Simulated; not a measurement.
A starting guess for TaW:

```yaml
crystal:
  lattice:
    - [1.64337, -4.99698, 0.00000]
    - [1.64337, 4.99698, 0.00000]
    - [0.00000, 0.00000, 4.12451]
  atoms:
    - { symbol: Ta, position: [0.63900, 0.36100, 0.25000] }
    - { symbol: W, position: [0.91800, 0.08200, 0.25000] }
    - { symbol: Ta, position: [0.36100, 0.63900, 0.75000] }
    - { symbol: W, position: [0.08200, 0.91800, 0.75000] }
```

Problem. What pressure and largest force component does PBEsol (plane waves, PAW) find here?

Solution. 12.2 GPa and 1.56 eV/Å.

Problem. Cell and atoms are relaxed under the start's symmetry. What changes?

Solution. The volume grows by 0.2 % and the energy changes by -308 meV/atom; space group Cmcm. Structure at the end of this first relaxation, on a coarse k-mesh:
```yaml
crystal:
  lattice:
    - [1.30978, -5.50951, 0.00000]
    - [1.30978, 5.50951, 0.00000]
    - [0.00000, 0.00000, 4.70403]
  atoms:
    - { symbol: Ta, position: [0.67821, 0.32179, 0.25000] }
    - { symbol: W, position: [0.93299, 0.06701, 0.25000] }
    - { symbol: Ta, position: [0.32179, 0.67821, 0.75000] }
    - { symbol: W, position: [0.06701, 0.93299, 0.75000] }
```

The start of the workflow was typed in or built on a structure type; neither database checked (COD, Materials Project) lists it. Whether it is the stable phase at ambient conditions was not checked. Symmetry was held in the PBEsol relaxation; its stability against distortions is not shown here. The run is not spin-polarised. Its formation energy is positive at this level, so the cell may be metastable or incomplete. Spin–orbit coupling is left out wherever it is not named.

Potentials: the earlier of the program's two PAW sets. The files were generated under PBE; for other functionals the program regenerates the frozen cores, and for LDA and PBEsol the local potential too.
